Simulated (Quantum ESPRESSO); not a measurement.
```
CELL_PARAMETERS angstrom
      4.80849     0.00000     0.00000
      0.00000     4.80849     0.00000
      0.00000     0.00000     3.72806
ATOMIC_POSITIONS crystal
  C  0.50000 0.50000 0.00000
  C  0.00000 0.00000 0.50000
  O  0.17150 0.17150 0.50000
  O  0.82850 0.82850 0.50000
  O  0.32850 0.67150 0.00000
  O  0.67150 0.32850 0.00000
```
The cell comes from the Materials Project (a computed structure). It is CO2 in P4₂/mnm; whether this form has been observed was not checked. Stability against distortions was not tested. Forces on the atoms reach 0.11 eV/Å at this level.

With PBE (a modified build of Quantum ESPRESSO; gradients by PAW reconstruction on its ground state; JTH PAW datasets, 22.5 Ha):

| quantity | PBE |
|---|---|
| Vzz C (a.u.) | -0.514 |
| Vzz O (a.u.) | 0.722 |

Cores are frozen. Against all-electron runs on small test molecules, this scheme's |Vzz| missed by +9 % on C, −2 to +6 % on O. Static lattice: thermal averaging is not included.

Task: What does the LDA, on its own JTH datasets and the same geometry, give?

Result: 
| quantity | LDA | LDA − PBE |
|---|---|---|
| Vzz C (a.u.) | -0.499 | +0.015 |
| Vzz O (a.u.) | 0.657 | -0.064 |

As single numbers, gradients under 0.02 a.u. lie near what cutoff and mesh leave (some 0.003 a.u. in our sweeps).
